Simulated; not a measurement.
Why doesn't this Co$_{3}$O$_{4}$ calculation finish?

Co$_{3}$O$_{4}$ is taken as a measured crystal structure (space group Fd-3m), 14 atoms in the cell. The computed pressure is over 10 GPa in size, so the cell is far from the computed equilibrium volume. Source: COD entry 9005892; it may be a high-temperature, high-pressure or metastable form.

The calculation used DFT, r2SCAN, PAW, plane waves, scalar-relativistic (development build ahead of 0.2.0).

```yaml
crystal:
  lattice:
    - [0.0, 4.08185, 4.08185]
    - [4.08185, 0.0, 4.08185]
    - [4.08185, 4.08185, 0.0]
  atoms:
    - { symbol: Co, position: [0.75, 0.75, 0.75] }
    - { symbol: Co, position: [0.5, 0.5, 0.5] }
    - { symbol: Co, position: [0.125, 0.125, 0.125] }
    - { symbol: Co, position: [0.625, 0.125, 0.125] }
    - { symbol: Co, position: [0.125, 0.125, 0.625] }
    - { symbol: Co, position: [0.125, 0.625, 0.125] }
    - { symbol: O, position: [0.8878, 0.8878, 0.8878] }
    - { symbol: O, position: [0.9134, 0.3622, 0.3622] }
    - { symbol: O, position: [0.8878, 0.8878, 0.3366] }
    - { symbol: O, position: [0.3622, 0.9134, 0.3622] }
    - { symbol: O, position: [0.3366, 0.8878, 0.8878] }
    - { symbol: O, position: [0.3622, 0.3622, 0.3622] }
    - { symbol: O, position: [0.8878, 0.3366, 0.8878] }
    - { symbol: O, position: [0.3622, 0.3622, 0.9134] }
hamiltonian:
  xc: r2scan
  pseudopotentials: { kind: paw }
basis:
  ecutwfc: 500
kpoints:
  mp_grid: { grid: [3, 3, 3] }
scf:
  occupations: { method: fermi_dirac, width: 0.1 }
  lower_state_search: "off"
  algorithm: density_mixing
  max_iter: 50
  mixing: { algorithm: anderson, ndim: 1, beta: 0.9, preconditioner: none }
output:
  forces: true
  stress: true
```

The starting density is a sum of atomic densities corrected by a trained network, so it is already close to self-consistency.

A semilocal functional without U tends to delocalise d and f electrons, and can give a metal where the real compound is an insulator. Spin is off, though the compound may be magnetic.

Launched as:
```sh
dft run input.yaml --threads 2 --pin off --max-ram 5120MiB --backend cpu --events-out ev --progress --plain --runs-dir out
```

It took 2.4 min on 2 threads of AMD EPYC 7B13 (Zen 3), with other jobs on the host, peak memory 0.82 GiB.

| iteration | Harris–Foulkes energy + 35332 (eV) | largest residual (eV) |
| --- | --- | --- |
| 1 | 0.5241 | 9.92e-01 |
| 2 | -1.5060 | 1.80e+01 |
| 3 | -129.3675 | 1.20e+03 |
| 4 | -3430.4248 | 1.39e+04 |
| 5 | -24989.8400 | 7.63e+04 |
| 6 | -60521.2760 | 9.15e+04 |
| 10 | -56782.2553 | 8.70e+04 |
| 14 | -56760.3276 | 8.70e+04 |
| 19 | -37307.2781 | 8.70e+04 |
| 23 | -37307.4831 | 8.70e+04 |
| 28 | -56761.0744 | 8.70e+04 |
| 32 | -56761.1481 | 8.70e+04 |
| 37 | -37307.0428 | 8.70e+04 |
| 41 | -37306.2661 | 8.70e+04 |
| 46 | -56759.9326 | 8.70e+04 |
| 47 | -37307.3936 | 8.70e+04 |
| 48 | -56760.8595 | 8.70e+04 |
| 49 | -37309.6316 | 8.70e+04 |
| 50 | -56765.2071 | 8.70e+04 |

The run ends with: did not converge after 50 iterations: dr2 = 8.70e4 (threshold 1.00e-7), under the density mixer `anderson`; [...]

Q: What is the cause, and what cures it?

A: The run falls into a cycle of 2 steps and the residual stays around 9e+04 eV: the energy estimate swings by 19000 eV, as each step overshoots and the next one undoes it. The step is too long for the response of this metal; Kerker's filter doesn't cure it, so long-wavelength sloshing isn't the whole cause. Changes that cure it: a switch to direct minimisation allowed after 20 iterations, with a limit of 50 (30 iterations); mixing history raised to 8 (11 iterations). No help: β lowered to 0.225 (cycles, last residual 2e+03 eV); Kerker preconditioner added (cycles, last residual 5e+03 eV).
